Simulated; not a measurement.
According to PBE in a plane-wave PAW code, P₂Ru in the orthorhombic phase (Pnnm; Ru on 2a, P on 4g) relaxes to a = 5.140 Å, b = 5.922 Å, c = 2.900 Å. Against the elements it lies at -0.64 eV/atom, with no fitted shifts.

The Kohn–Sham gap is 0.49 eV (indirect). Electrons at the band edge weigh 0.40, 0.83, 1.9 mₑ (principal values).

An equation-of-state fit gives a bulk modulus of 185 GPa.

The workflow started from an entry of the Crystallography Open Database (COD). Its standing as an ambient phase is unchecked. The cell was relaxed with PBE under the symmetry of its start; whether a distortion lowers the energy is not shown. No spin polarisation was allowed. The references are the lowest solids computed at this level, not always the standard phases. Spin–orbit coupling is left out wherever it is not named.

Potentials: the later of the program's two PAW sets.
